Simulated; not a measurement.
BaHfO3 (cubic perovskite, Pm-3m) at seven volumes, DFT-r²SCAN with PAW potentials, scaled uniformly. One row is withheld.

| V (Å³/atom) | P (GPa) |
|---|---|
| 13.265 | ? |
| 13.703 | 12.09 |
| 14.140 | 5.55 |
| 14.577 | -0.01 |
| 15.015 | -4.75 |
| 15.452 | -8.78 |
| 15.889 | -12.22 |

Task: Fit the shown pressures and predict the withheld one.

Result: P = (3/2)B₀(x^(7/2) − x^(5/2))[1 + (3/4)(B′ − 4)(x − 1)] with x = (V₀/V)^(2/3). Least squares on the six rows gives V₀ = 14.576 Å³/atom, B₀ = 171 GPa, B′ = 4.36. At V = 13.265, x = 1.0648 and P = 19.80 GPa. The run itself gave 19.78 GPa.

Symmetry was held in the r²SCAN relaxation; phonons on a 3×3×3 q-mesh show no instability, but this mesh leaves out the zone-boundary points M and R, where octahedral tilts of perovskites would show. The run is not spin-polarised. Scalar-relativistic: spin–orbit coupling is off unless named, which matters more the heavier the elements.

Potentials: the later of the program's two PAW sets.
